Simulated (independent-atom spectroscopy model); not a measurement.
# Data sheet for NaEuHfSbO₆ from an independent-atom model

Density 7.103 g/cm³ (from a DFT-relaxed cell); formula mass 571 g/mol; mass fractions Na 4.0 %, Eu 26.6 %, Hf 31.2 %, Sb 21.3 %, O 16.8 %.

**Electron mean free paths.** Computed with TPP-2M (inelastic) and free-atom Dirac partial waves (elastic, transport); the effective attenuation length for overlayers is L = λ(1 − 0.738 ω) with albedo ω = λ/(λ + λ_tr). The TPP-2M gap parameter is set to 0, which shortens the paths if the solid is an insulator. Both formulas are extrapolated above 2 keV.

TPP-2M valence count per formula unit: 54; free-electron plasmon energy 23.6 eV.

```
energy (eV)  inelastic λ (nm)  elastic (nm)  transport (nm)  albedo  attenuation length (nm)
        700              1.37         0.829            3.88   0.261                     1.10
        824              1.54         0.910            4.60   0.251                     1.25
       1000              1.78          1.02            5.62   0.240                     1.46
       1200              2.04          1.13            6.95   0.227                     1.70
       1400              2.30          1.24            8.30   0.217                     1.93
       2000              3.04          1.54            12.9   0.191                     2.61
       3000              4.20          1.99            21.9   0.161                     3.70
       5450              6.86          2.91            50.7   0.119                     6.26
```

**Photoelectron survey.** Peak areas are calculated for a homogeneous solid (computed cross sections, dipole angular factors, TPP-2M paths, tabulated binding energies of the elements, no chemical shifts). The TPP-2M gap parameter is set to 0, which shortens the paths if the solid is an insulator. At this photon energy non-dipole terms are ignored and TPP-2M is extrapolated. Listed are full shells bound by more than 14 eV, with kinetic energy above 150 eV and area above 1 % of the strongest (a doublet is listed only if both partners pass the cuts on binding and kinetic energy, and then whole if its stronger partner passes 1 %); Auger lines and the 2s levels of N, O and F are left out, and shallow levels are bands in real solids.

Conditions: photon energy 9251.7 eV, 90° between source and analyser.

Peaks as binding energy (eV) (assignment, relative intensity): 22.0 (Eu 5p, 2.3), 29.9 (Hf 5p3/2, 2.5), 32.0 (Eu 5s, 1.3), 38.0 (Hf 5p1/2, 1.5), 64.2 (Hf 5s, 1.9), 95.6 (Sb 4p, 5.9), 127.7 (Eu 4d5/2, 3.5), 133.0 (Eu 4d3/2, 2.7), 153.2 (Sb 4s, 3.8), 211.5 (Hf 4d5/2, 8.1), 220.0 (Hf 4d3/2, 6.4), 257.0 (Eu 4p3/2, 10.6), 284.0 (Eu 4p1/2, 6.2), 360.0 (Eu 4s, 7.6), 380.7 (Hf 4p3/2, 17.8), 438.2 (Hf 4p1/2, 10.4), 528.2 (Sb 3d5/2, 4.1), 532.0 (O 1s, 11.3), 537.5 (Sb 3d3/2, 3.0), 538.0 (Hf 4s, 10.7), 766.4 (Sb 3p3/2, 19.2), 812.7 (Sb 3p1/2, 11.0), 940.0 (Sb 3s, 16.8), 1070.8 (Na 1s, 6.9), 1127.5 (Eu 3d5/2, 16.7), 1158.6 (Eu 3d3/2, 12.6), 1481.0 (Eu 3p3/2, 44.0), 1614.0 (Eu 3p1/2, 25.1), 1662.0 (Hf 3d5/2, 36.6), 1716.0 (Hf 3d3/2, 28.1), 1800.0 (Eu 3s, 27.1), 2107.0 (Hf 3p3/2, 67.5), 2365.0 (Hf 3p1/2, 37.6), 2601.0 (Hf 3s, 33.5), 4132.0 (Sb 2p3/2, 80.3), 4380.0 (Sb 2p1/2, 44.8), 4698.0 (Sb 2s, 49.8), 6977.0 (Eu 2p3/2, 100.0), 7617.0 (Eu 2p1/2, 45.2), 8052.0 (Eu 2s, 25.7).
